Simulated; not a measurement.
CdSiP₂ (chalcopyrite, I-42d) under volume change, DFT-PBEsol with PAW potentials, shape and atoms relaxed at each volume.

| V (Å³/atom) | E − E(relaxed) (meV/atom) | P (GPa) | gap on the k-mesh (eV) |
|---|---|---|---|
| 19.024 | 51.9 | 9.63 | 0.97 |
| 19.651 | 21.8 | 5.88 | 1.07 |
| 20.278 | 5.1 | 2.70 | 1.16 |
| 20.905 | 0.0 | 0.00 | 1.24 |
| 21.532 | 4.6 | -2.29 | 1.31 |
| 22.159 | 17.4 | -4.22 | 1.38 |
| 22.786 | 37.3 | -5.86 | 1.32 |

What does a third-order Birch–Murnaghan fit give for V₀, B₀ and B′?

V₀ = 20.91 Å³/atom, B₀ = 82.6 GPa, B′ = 4.5.

The PBEsol relaxation kept the symmetry of its start. Spin–orbit coupling is left out wherever it is not named.

Potentials: the later of the program's two PAW sets.
